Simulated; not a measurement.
The relaxed structure here is a generated cell of Y2Si: the first start was made by placing the elements on the sites of a structure type, and the end was not matched to a known phase here, so it may be hypothetical.

The end point of a relaxation of Y2Si. Space group Cmcm (No. 63). Level of theory: r2SCAN (plane waves to 500 eV, PAW, scalar-relativistic).

```xyz
6
Lattice="2.0932 -5.8288 0.0000 2.0932 5.8288 0.0000 0.0000 0.0000 6.4225" Properties=species:S:1:pos:R:3 pbc="T T T"
Si     2.0932     4.4863     1.6056
Si     2.0932    -4.4863     4.8169
Y      2.0932     0.0000     3.2113
Y      2.0932     0.0000     0.0000
Y      2.0932    -3.3825     1.6056
Y      2.0932     3.3825     4.8169
```

```json
{
 "volume_per_atom": "26.12 Å³",
 "band_gap": "no gap (metallic)",
 "Density of states at the Fermi level": "about 0.31 states/eV/atom (0.05 eV Fermi–Dirac broadening, 12×12×7 k-mesh)",
 "shortest_distances": "Si–Y 2.92 Å; Y–Y 3.21 Å",
 "k-mesh": "12×12×7"
}
```

Band energies at high-symmetry points (eV from the Fermi level; labels of this space group; no spin-orbit coupling), from −5 eV up to 1.2 eV:

```tsv
point	energies
Γ	-3.42 -3.26 -2.01 -1.49 -1.39 -1.25 -0.71 -0.51 -0.27 0.16 0.67
Y	-3.62 -3.32 -2.67 -1.90 -1.51 -1.22 -0.30 -0.04 0.29 0.47 1.00
C0	-3.90 -3.10 -2.00 -1.93 -1.84 -1.65 -1.17 -0.71 0.28 0.30 0.44 0.86
Σ0	-3.90 -3.10 -2.00 -1.93 -1.84 -1.65 -1.17 -0.71 0.28 0.30 0.44 0.86
Z	-2.73 -2.73 -2.55 -2.55 -1.46 -1.46 -0.41 -0.41 0.53 0.53
A0	-3.34 -3.34 -2.53 -2.53 -1.69 -1.69 -0.67 -0.67 0.64 0.64 0.78 0.78
E0	-3.34 -3.34 -2.53 -2.53 -1.69 -1.69 -0.67 -0.67 0.64 0.64 0.78 0.78
T	-4.09 -4.09 -1.35 -1.35 -1.28 -1.28 -0.51 -0.51 0.70 0.70 1.15 1.15
```

No spin polarisation in the result.

It was reached from a disturbed copy of a P4₂/mnm (No. 136) cell (AFLOW prototype A2B_tP6_136_f_a (C4, as in TiO2)), against which it lies -0.24 eV/atom.
